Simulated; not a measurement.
Data:

ZrRu:
```
ZrRu
1.0
    3.27000     0.00000     0.00000
    0.00000     3.27000     0.00000
    0.00000     0.00000     3.27000
Ru Zr
1 1
Direct
  0.00000   0.00000   0.00000
  0.50000   0.50000   0.50000
```

This is the PBE-relaxed structure.

Task: All from plane-wave PAW PBE, unless another level is named. Estimate the density of states at the Fermi level.

Result: 0.24 states/eV per atom (mean over ±0.08 eV).

Task: Next, the formation energy from the elements (no fitted shifts)?

Result: -0.65 eV/atom.

Space group Pm-3m (CsCl type). The workflow started from an entry of the Crystallography Open Database (COD). Whether it is the stable phase at ambient conditions was not checked. Symmetry was held in the PBE relaxation; its stability against distortions is not shown here. The run is not spin-polarised. The references are the lowest solids computed at this level, not always the standard phases. Spin–orbit coupling is left out wherever it is not named.

Potentials: the later of the program's two PAW sets.
